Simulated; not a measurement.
MgSe (rock salt, space group No. 225), DFT-PBE with PAW potentials. The conduction-band minimum lies at X, with 3 equivalent valleys. Second derivatives d²E/dk² of the lowest band at one valley (eV·Å²), along Cartesian directions:

```json
[
 {"direction": "[100]", "d²E/dk²": "15.88"},
 {"direction": "[010]", "d²E/dk²": "32.31"},
 {"direction": "[001]", "d²E/dk²": "32.31"},
 {"direction": "[110]", "d²E/dk²": "24.09"},
 {"direction": "[101]", "d²E/dk²": "24.09"},
 {"direction": "[011]", "d²E/dk²": "32.27"}
]
```

Find the principal effective masses, the density-of-states mass and the conductivity mass.

Off-diagonal terms follow from H_xy = H[110] − (H_xx + H_yy)/2, and m*/mₑ = 7.620 eV·Å² over each eigenvalue: 0.24, 0.24, 0.48. One valley's DOS mass (m₁m₂m₃)^(1/3) = 0.30, conductivity mass 3/(Σ 1/mᵢ) = 0.28 mₑ.

What effective density of states Nc follows at 300 K for parabolic valleys?

Nc = 2.509e19 × 3 × (0.30)^(3/2) ≈ 1.2e19 cm⁻³.

Space group Fm-3m (rock salt). Symmetry was held in the PBE relaxation. The volume moved by -28 % from the start of the relaxation. Spin–orbit coupling is left out wherever it is not named.

Potentials: the later of the program's two PAW sets.

Edges and masses are those of Kohn–Sham bands, whose gap is no quasiparticle gap.
